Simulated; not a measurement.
Cu Kα1 powder pattern (kinematic, no thermal factors).
2θ (°) (relative intensity): 28.27 (100, 1 0 0), 40.40 (78, 1 1 0), 50.04 (87, 1 1 1), 58.47 (38, 2 0 0), 66.19 (33, 2 1 0), 73.47 (24, 2 1 1), 87.37 (21, 2 2 0)

The pattern is computed from a structure relaxed with DFT PBE, scalar-relativistic, plane waves, PAW. Collinear spin, ending at 2.4 μB a primitive cell. Its elements are C, Mn.

Give the structure.

MnC$_{3}$.
Space group Pm-3m (No. 221). a = 3.155 Å, b = 3.155 Å, c = 3.155 Å, α = 90.00°, β = 90.00°, γ = 90.00°
```csv
atom,site,symmetry,x,y,z
Mn,1a,m-3m,0.0000,0.0000,0.0000
C,3c,4/mm.m,0.0000,0.5000,0.5000
```

A pattern alone doesn't exclude other cells with like lines; this is the one computed.

Another cell of MnC3 relaxed alike, in Im-3m, lies 0.52 eV/atom lower, so this cell isn't the stable form at this level.

It was reached by relaxing an invented guess, and it needn't be the stable form of this composition.

Cost: 3 of the runs behind this (inputs of 4 atoms) took 34 to 76 s of wall time each, on one thread of Intel Xeon at 2.7 GHz. The hosts were shared with other jobs. The program was a development build.
